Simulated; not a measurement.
Input:

MnIr:
```cif
data_Ir2Mn2
_chemical_formula_sum 'Mn2 Ir2'
_space_group_name_H-M_alt 'P 1'
_space_group_IT_number 1
_cell_length_a 3.77727
_cell_length_b 3.77727
_cell_length_c 3.60009
_cell_angle_alpha 90.000
_cell_angle_beta 90.000
_cell_angle_gamma 90.000
loop_
_space_group_symop_operation_xyz
  'x, y, z'
loop_
_atom_site_label
_atom_site_type_symbol
_atom_site_fract_x
_atom_site_fract_y
_atom_site_fract_z
_atom_site_occupancy
Mn1 Mn 0.50000 0.50000 0.50000 1
Ir1 Ir 0.00000 0.50000 0.00000 1
Mn2 Mn 0.00000 0.00000 0.50000 1
Ir2 Ir 0.50000 0.00000 0.00000 1
```
The run is spin-polarised.

This is the PBEsol-relaxed structure.

Q: All from PBEsol in a plane-wave PAW code, unless another level is named. Estimate the magnetic order.

A: antiferromagnetic.

Space group P4/mmm. The workflow started from an entry of the Crystallography Open Database (COD). Its standing as an ambient phase is unchecked. Symmetry was held in the PBEsol relaxation, as lowered by the spin order; whether a distortion lowers the energy is not shown. The final state is antiferromagnetic, chosen from 5 collinear starts compared on coarse meshes (ties went to the first, and starts can fall back to one state), not a proven ground state. Spin–orbit coupling is left out wherever it is not named.

Potentials: the later of the program's two PAW sets.
